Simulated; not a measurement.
TiC:
Space group P6₃/mmc (No. 194); a = 3.582 Å, b = 3.582 Å, c = 4.249 Å, α = 90.00°, β = 90.00°, γ = 120.00°

```
atom  site  symmetry       x       y       z
----  ----  --------  ------  ------  ------
Ti      2c      -6m2  0.3333  0.6667  0.2500
C       2d      -6m2  0.6667  0.3333  0.2500
```

Relaxed with PBEsol.

**Question.** Which orbitals make up the states near the Fermi level in PBEsol (plane waves, PAW)?

**Answer.** Within 0.5 eV of the Fermi level: Ti 3d 76 %, C 2p 22 %. Projections are on Löwdin-orthogonalised atomic valence shells; empty p or d shells of many metals are not among them.

**Question.** Tabulate the density of states.

**Answer.** States/eV per cell of 4 atoms, in 0.25 eV bins, energy from the Fermi level.

| E (eV) | total | Ti 3d | C 2p | Ti 4s |
|---|---|---|---|---|
| -7.85 | 0.00 | 0.00 | 0.00 | 0.00 |
| -7.60 | 0.00 | 0.00 | 0.00 | 0.00 |
| -7.35 | 0.00 | 0.00 | 0.00 | 0.00 |
| -7.10 | 0.00 | 0.00 | 0.00 | 0.00 |
| -6.85 | 0.00 | 0.00 | 0.00 | 0.00 |
| -6.60 | 0.00 | 0.00 | 0.00 | 0.00 |
| -6.35 | 0.00 | 0.00 | 0.00 | 0.00 |
| -6.10 | 0.00 | 0.00 | 0.00 | 0.00 |
| -5.85 | 0.00 | 0.00 | 0.00 | 0.00 |
| -5.60 | 0.00 | 0.00 | 0.00 | 0.00 |
| -5.35 | 0.00 | 0.00 | 0.00 | 0.00 |
| -5.10 | 0.00 | 0.00 | 0.00 | 0.00 |
| -4.85 | 0.00 | 0.00 | 0.00 | 0.00 |
| -4.60 | 0.08 | 0.02 | 0.05 | 0.01 |
| -4.35 | 1.61 | 0.49 | 0.90 | 0.14 |
| -4.10 | 2.52 | 0.79 | 1.40 | 0.20 |
| -3.85 | 2.69 | 0.84 | 1.51 | 0.19 |
| -3.60 | 2.75 | 0.91 | 1.53 | 0.16 |
| -3.35 | 2.06 | 0.72 | 1.15 | 0.09 |
| -3.10 | 1.42 | 0.53 | 0.77 | 0.05 |
| -2.85 | 2.17 | 0.88 | 1.18 | 0.03 |
| -2.60 | 4.71 | 1.89 | 2.65 | 0.04 |
| -2.35 | 6.44 | 2.52 | 3.70 | 0.03 |
| -2.10 | 5.13 | 2.03 | 2.93 | 0.02 |
| -1.85 | 5.80 | 2.26 | 3.36 | 0.03 |
| -1.60 | 4.26 | 1.78 | 2.36 | 0.04 |
| -1.35 | 3.04 | 1.44 | 1.52 | 0.03 |
| -1.10 | 1.12 | 0.62 | 0.47 | 0.00 |
| -0.85 | 0.95 | 0.57 | 0.36 | 0.00 |
| -0.60 | 0.63 | 0.39 | 0.22 | 0.00 |
| -0.35 | 0.33 | 0.21 | 0.11 | 0.00 |
| -0.10 | 0.30 | 0.22 | 0.08 | 0.00 |
| 0.15 | 0.68 | 0.53 | 0.14 | 0.00 |
| 0.40 | 1.03 | 0.84 | 0.18 | 0.00 |
| 0.65 | 1.30 | 1.10 | 0.18 | 0.00 |
| 0.90 | 1.37 | 1.18 | 0.16 | 0.00 |
| 1.15 | 1.63 | 1.44 | 0.16 | 0.00 |
| 1.40 | 2.37 | 2.11 | 0.19 | 0.01 |
| 1.65 | 2.50 | 2.27 | 0.14 | 0.01 |
| 1.90 | 2.56 | 2.34 | 0.12 | 0.02 |
| 2.15 | 1.58 | 1.45 | 0.07 | 0.02 |
| 2.40 | 2.24 | 1.92 | 0.16 | 0.06 |
| 2.65 | 2.89 | 2.44 | 0.23 | 0.07 |
| 2.90 | 4.15 | 3.58 | 0.31 | 0.08 |
| 3.15 | 5.18 | 4.36 | 0.55 | 0.07 |
| 3.40 | 4.39 | 3.57 | 0.62 | 0.04 |
| 3.65 | 2.95 | 2.30 | 0.50 | 0.03 |
| 3.90 | 3.89 | 2.98 | 0.74 | 0.04 |

Space group P6_3/mmc. The start of the workflow was typed in or built on a structure type; neither database checked (COD, Materials Project) lists it. It is not the phase usual at ambient conditions (space group No. 225). Symmetry was held in the PBEsol relaxation; whether a distortion lowers the energy is not shown. The run is not spin-polarised. The volume moved by -18 % from the start of the relaxation.

Potentials: the earlier of the program's two PAW sets. The files were generated under PBE; for other functionals the program regenerates the frozen cores, and for LDA and PBEsol the local potential too.
